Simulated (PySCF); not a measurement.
# C4H5+ cation (charge +1, closed-shell singlet, SMILES C=[C+]C=C): values from several kinds of calculation

```json
[
 {"quantity": "highest occupied level", "value": "-15.91 eV", "level": "CAM-B3LYP/def2-TZVPD, PySCF", "conditions": "[1]"},
 {"quantity": "highest occupied level", "value": "-13.24 eV", "level": "PBE/def2-TZVPD, PySCF", "conditions": "[2]"},
 {"quantity": "highest occupied level", "value": "-16.95 eV", "level": "ωB97X/def2-TZVPD, PySCF", "conditions": "[2]"},
 {"quantity": "orbital gap", "value": "7.59 eV", "level": "CAM-B3LYP/def2-TZVPD, PySCF", "conditions": "[1]"},
 {"quantity": "orbital gap", "value": "2.76 eV", "level": "PBE/def2-TZVPD, PySCF", "conditions": "[2]"},
 {"quantity": "orbital gap", "value": "9.69 eV", "level": "ωB97X/def2-TZVPD, PySCF", "conditions": "[2]"}
]
```

[1] gas phase, geometry PBE0-D3(BJ)/def2-SVP. [2] gas phase, geometry B3LYP-D3(BJ)/def2-SVP.

Read each number with its level of theory.
